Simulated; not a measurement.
Method: DFT PBE, scalar-relativistic, plane waves, PAW. All cells share a 420 eV cutoff and Γ-centred k meshes spaced about 0.3 Å⁻¹ or finer (0.25 for metals, 2π included). No spin polarisation in the final relaxations.

Temperature and zero-point effects are left out. All come from trial cells, and lower structures may exist.

Question: Order these relaxed structures of NiH₃ by energy, lowest first, with the energy over the lowest of them.
1.

```cif
data_structure
_symmetry_space_group_name_H-M 'P6/mmm'
_symmetry_Int_Tables_number 191
_cell_length_a 4.2999
_cell_length_b 4.2999
_cell_length_c 4.6808
_cell_angle_alpha 90.000
_cell_angle_beta 90.000
_cell_angle_gamma 120.000
_cell_volume 74.95
loop_
_atom_site_label
_atom_site_type_symbol
_atom_site_symmetry_multiplicity
_atom_site_Wyckoff_symbol
_atom_site_fract_x
_atom_site_fract_y
_atom_site_fract_z
_atom_site_occupancy
Ni1 Ni 2 d 0.33333 0.66667 0.50000 1
H1 H 6 i 0.50000 0.50000 0.71604 1
```

2.

```cif
data_structure
_symmetry_space_group_name_H-M 'P-31m'
_symmetry_Int_Tables_number 162
_cell_length_a 4.2816
_cell_length_b 4.2816
_cell_length_c 3.9278
_cell_angle_alpha 90.000
_cell_angle_beta 90.000
_cell_angle_gamma 120.000
_cell_volume 62.36
loop_
_atom_site_label
_atom_site_type_symbol
_atom_site_symmetry_multiplicity
_atom_site_Wyckoff_symbol
_atom_site_fract_x
_atom_site_fract_y
_atom_site_fract_z
_atom_site_occupancy
Ni1 Ni 2 d 0.66667 0.33333 0.50000 1
H1 H 6 k 0.65674 0.65674 0.30479 1
```

3.

```cif
data_structure
_symmetry_space_group_name_H-M 'Pm-3m'
_symmetry_Int_Tables_number 221
_cell_length_a 3.1222
_cell_length_b 3.1222
_cell_length_c 3.1222
_cell_angle_alpha 90.000
_cell_angle_beta 90.000
_cell_angle_gamma 90.000
_cell_volume 30.43
loop_
_atom_site_label
_atom_site_type_symbol
_atom_site_symmetry_multiplicity
_atom_site_Wyckoff_symbol
_atom_site_fract_x
_atom_site_fract_y
_atom_site_fract_z
_atom_site_occupancy
Ni1 Ni 1 a 0.00000 0.00000 0.00000 1
H1 H 3 d 0.00000 0.50000 0.00000 1
```

4.

```cif
data_structure
_symmetry_space_group_name_H-M 'P-3m1'
_symmetry_Int_Tables_number 164
_cell_length_a 2.7088
_cell_length_b 2.7088
_cell_length_c 3.4011
_cell_angle_alpha 90.000
_cell_angle_beta 90.000
_cell_angle_gamma 120.000
_cell_volume 21.61
loop_
_atom_site_label
_atom_site_type_symbol
_atom_site_symmetry_multiplicity
_atom_site_Wyckoff_symbol
_atom_site_fract_x
_atom_site_fract_y
_atom_site_fract_z
_atom_site_occupancy
Ni1 Ni 1 a 0.00000 0.00000 0.00000 1
H1 H 2 d 0.33333 0.66667 0.19770 1
H2 H 1 b 0.00000 0.00000 0.50000 1
```

Answer: 4 (0 meV/atom), 2 (40 meV/atom), 3 (91 meV/atom), 1 (113 meV/atom). Forms: 4 P-3m1; 2 P-31m; 3 ReO3 type, Pm-3m; 1 P6/mmm. Counting H atoms around Ni (those within 1.25 times the shortest such distance or 1.15 times the sum of covalent radii): cell 4 has Ni 8; cell 2 has Ni 6; cell 3 has Ni 6; cell 1 has Ni 6. Even the lowest lies +0.17 eV/atom against the elements.

No dispersion correction is applied, so the spacing and binding between layers, chains or molecules are poorly described (P-31m, P6/mmm), and this can change margins and order among such cells. With hydrogen, zero-point motion can shift such differences by 10 meV/atom or more. With atoms moved at random, Pm-3m (by 91 meV/atom) fell into a lower structure; P-3m1 and P-31m came back. Without a clear test, and held by symmetry: P6/mmm. Some types were kept out of the candidates beforehand, so the set may lack a known form.

Run times: 8 of the runs behind this (inputs of 4 to 8 atoms; 1 unconverged or failed) lasted 9.8 to 75 s of wall time each (median 28 s), on one thread of Arm Neoverse V1. Launch command: `dft run input.yaml --threads 1 --pin off --max-ram 2560MiB --backend cpu --events-out ev --progress --plain --runs-dir out`. The hosts were shared with other jobs. The program was a development build.
